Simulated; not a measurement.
**From formation energies to a reaction energy: CsTi2Si2**

The calculation used DFT PBE, scalar-relativistic, plane waves, PAW. All cells share a 420 eV cutoff and Γ-centred k meshes spaced at most about 0.3 Å⁻¹ (about 0.25 or finer for metals, 2π included). No spin polarisation.

The zero of energy is the elements' standard structures at the same level; no fitted shifts are applied.

These are static total energies at zero pressure.

A trial structure of CsTi2Si2 (reached from: BaAg2Ge2 type (I4/mmm) distorted into a subgroup, changed on relaxing; relaxed: space group I4/mmm (No. 139), a = 4.553 Å, c = 14.476 Å) has a formation energy of -0.041 eV/atom. At its composition the lowest mixture among the elements and 7 reference phases computed alike (others may be missing) consists of these:

| phase | source | ΔE_f (eV/atom) |
| --- | --- | --- |
| Cs (solid) | element | -0.003 |
| TiSi (Pnma) | Materials Project | -0.774 |

The lowest database cell of Cs (-0.003) lies slightly below the reference, hence the non-zero entry.

Task: Write the balanced decomposition and find its energy per atom, per formula unit and per mole of formula units.

Result: Balancing Cs, Ti and Si gives CsTi2Si2 → Cs + 2 TiSi. The left side holds 5 atoms, and the products take 1/5 (Cs) and 4/5 (TiSi) of them. The mixture therefore lies at 1/5 × (-0.003) + 4/5 × (-0.774) = -0.620 eV/atom. The reaction energy is -0.620 − (-0.041) = -0.579 eV/atom. Times 5 atoms that is -2.895 eV per CsTi2Si2, and times 96.485 it is -279 kJ per mole of CsTi2Si2. Decomposition is downhill, so the trial structure is unstable against this mixture.
